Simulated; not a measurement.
B2Ir (MoSi2 type), relaxed and computed with several functionals (plane waves, PAW).

| functional | a (Å) | c (Å) | V (Å³/atom) | ΔH_f (eV/atom) | B₀ by P(V) fit (GPa) |
|---|---|---|---|---|---|
| PBEsol | 2.785 | 6.819 | 8.82 | 0.26 | 322 |
| PBE | 2.810 | 6.847 | 9.01 | 0.33 | 300 |
| r²SCAN | 2.814 | 6.773 | 8.94 | 0.37 | 302 |

Constructed cells (a structure type filled with these elements, in neither database checked): B2Ir, MoSi2 type. All cells were relaxed under the symmetry of their starts (and spin orders); stability against distortions was not tested throughout. Named crystals with no word on spin ran without spin polarisation. Spin–orbit coupling is left out wherever it is not named.

Potentials: the earlier of the program's two PAW sets. The files were generated under PBE; for other functionals the program regenerates the frozen cores, and for LDA and PBEsol the local potential too.

The program is a plane-wave DFT code.

Formation energies count from the lowest solids of the elements computed at the same level, not from gases.
